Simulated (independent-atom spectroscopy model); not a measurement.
MoPbO₄: X-ray fluorescence

Material: MoPbO₄, density 6.829 g/cm³ (from a cell in the Crystallography Open Database). Calculated with the Sherman equation for a thick sample under monochromatic light: primary fluorescence only, ideal detector. Only a fixed set of main lines is modelled (Kα, Kβ; from Sc Lℓ, Lη, Lα, Lβ1-4,6,15, Lγ1-3; from Gd Mα and Mβ, which are rough), and Siegbahn partners within 80 eV are merged at their weighted mean. Lines under 1 keV or 0.3 % are left out.

Conditions: 15 keV photons, incidence 45°, take-off 45° from the surface.

```csv
energy (keV),assignment,relative intensity,depth (μm)
2.347,"Pb Mα1,2",2.7,1.3
2.444,Pb Mβ,1.1,1.4
9.184,Pb Lℓ,4.8,5.4
10.450,Pb Lα2,11.2,6.6
10.551,Pb Lα1,100.0,6.7
12.142,Pb Lβ6,1.7,8.0
12.620,"Pb Lβ2,15",26.7,8.3
```

The depth is the 1/e sampling depth of each line in this geometry.

No peak is listed for Mo, O: its lines are not excited, lie outside the range or fall under the cut.
